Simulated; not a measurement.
ZnCu$_{2}$GeS$_{4}$:
```cif
data_Cu4Ge2S8Zn2
_chemical_formula_sum 'Cu4 Zn2 Ge2 S8'
_space_group_name_H-M_alt 'I-4'
_space_group_IT_number 82
_space_group_name_Hall 'I -4'
_cell_length_a 5.30660
_cell_length_b 5.30660
_cell_length_c 10.52745
_cell_angle_alpha 90.000
_cell_angle_beta 90.000
_cell_angle_gamma 90.000
loop_
_atom_site_label
_atom_site_type_symbol
_atom_site_symmetry_multiplicity
_atom_site_Wyckoff_symbol
_atom_site_fract_x
_atom_site_fract_y
_atom_site_fract_z
_atom_site_occupancy
Cu1 Cu 2 a 0.00000 0.00000 0.00000 1
Cu2 Cu 2 c 0.00000 0.50000 0.25000 1
Zn1 Zn 2 d 0.50000 0.00000 0.25000 1
Ge1 Ge 2 b 0.00000 0.00000 0.50000 1
S1 S 8 g 0.24231 0.24995 0.37709 1
```
(The calculation used a cell of 8 atoms; values per cell refer to that cell.)

Relaxed with r²SCAN. r²SCAN (plane waves, PAW) gives a gap of 1.02 eV.

What gap does HSE06 give on the same cell (PAW)?

1.91 eV, 0.89 eV more. The hybrid was solved on a coarser mesh and at special points; the gap given is the minimum over both.

```
k   v1 r²SCAN  c1 r²SCAN    v1 HSE06    c1 HSE06
--  ---------  ---------  ----------  ----------
Γ        0.00       1.02        0.00        1.91
M       -0.90       1.78  (withheld)  (withheld)
X       -0.44       1.15  (withheld)  (withheld)
P       -0.46       1.41       -0.56        2.30
N       -0.47       2.19  (withheld)  (withheld)
S0      -0.45       1.99  (withheld)  (withheld)
R       -0.57       1.39       -0.67        2.31
```

Top valence (v1) and lowest conduction level (c1) in eV from each method's valence maximum (which need not be a listed point): supply the withheld HSE06 values.


- X, v1 HSE06: -0.52
- X, c1 HSE06: 2.05
- M, v1 HSE06: -1.08
- M, c1 HSE06: 2.69
- N, v1 HSE06: -0.57
- N, c1 HSE06: 3.18
- S0, v1 HSE06: -0.55
- S0, c1 HSE06: 2.95

Cost on shared cores: the r²SCAN run (SCF on a 7×7×7 mesh, then bands and DOS) roughly 10 core-minutes, the HSE06 run (SCF on 4×4×4, then a few points) roughly 20 core-minutes; the tasks are unlike.

Symmetry was held in the r²SCAN relaxation. No spin polarisation was allowed. Spin–orbit coupling is left out wherever it is not named.

Potentials: the later of the program's two PAW sets.
